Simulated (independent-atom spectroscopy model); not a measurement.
Computed as the mass-weighted sum of elemental attenuation coefficients from the Elam tables. Densities come from database cells, mostly DFT-relaxed, and some compounds are hypothetical. Photon energy 40 keV.

Problem. Which material comes closest to a target of 5.6 for μ/ρ (cm²/g)?
A. Rb₃FeO₃ (4.271 g/cm³)
B. NdZn (7.118 g/cm³)
C. Sr₂H₃I (4.231 g/cm³)
D. Ti₅MnSn₃ (6.677 g/cm³)

Solution. B. The values are NdZn 5.677; Rb₃FeO₃ 7.080; Ti₅MnSn₃ 11.72; Sr₂H₃I 14.83.
